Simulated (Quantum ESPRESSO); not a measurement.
pw.x input (Quantum ESPRESSO 7.5; PBE, PseudoDojo standard norm-conserving files, scalar-relativistic):

```
&CONTROL
  calculation = 'scf'
  pseudo_dir = './pseudo'
  outdir = './out'
  tprnfor = .true.
  tstress = .true.
/
&SYSTEM
  ibrav = 0
  nat = 4
  ntyp = 3
  ecutwfc = 84.0
  ecutrho = 336.0
  occupations = 'smearing'
  smearing = 'fd'
  degauss = 0.002
  nbnd = 27
/
&ELECTRONS
  conv_thr = 4e-10
/
ATOMIC_SPECIES
Al 26.9815 Al.upf
Ga 69.7230 Ga.upf
As 74.9216 As.upf
CELL_PARAMETERS angstrom
  2.004998737929   1.157586561068   6.539322793000
 -2.004998737929   1.157586561068   6.539322793000
 -0.000000000000  -2.315173122136   6.539322793000
ATOMIC_POSITIONS crystal
Al   0.999721680900   0.999721680900   0.999721680900
Ga   0.500127721600   0.500127721600   0.500127721600
As   0.124973168500   0.124973168500   0.124973168500
As   0.625194429000   0.625194429000   0.625194429000
K_POINTS automatic
8 8 8 0 0 0
```

End of the output:

```

[...]
     the Fermi energy is     8.0408 ev
!    total energy              =    -581.96864163 Ry
     estimated scf accuracy    <          4.5E-11 Ry
     smearing contrib. (-TS)   =      -0.00000000 Ry
     internal energy E=F+TS    =    -581.96864163 Ry
     The total energy is F=E-TS. E is the sum of the following terms:
     one-electron contribution =    -353.70185888 Ry
     hartree contribution      =     202.48523740 Ry
     xc contribution           =    -139.13902797 Ry
     ewald contribution        =    -291.61299218 Ry
     convergence has been achieved in  11 iterations
     Forces acting on atoms (cartesian axes, Ry/au):
     atom    1 type  1   force =     0.00000000    0.00000000    0.00043200
     atom    2 type  2   force =    -0.00000000    0.00000000   -0.00032773
     atom    3 type  3   force =     0.00000000    0.00000000   -0.00314438
     atom    4 type  3   force =     0.00000000   -0.00000000    0.00304011
     Total force =     0.004407     Total SCF correction =     0.000048
     Computing stress (Cartesian axis) and pressure
          total   stress  (Ry/bohr**3)                   (kbar)     P=       25.58
   0.00017153   0.00000000   0.00000000           25.23        0.00        0.00
  -0.00000000   0.00017153   0.00000000           -0.00       25.23        0.00
  -0.00000000  -0.00000000   0.00017863           -0.00       -0.00       26.28
```
In a gapped system the printed Fermi energy is only some level inside the gap.

Spin-orbit coupling is not included.

Geometry relaxed with PBEsol.
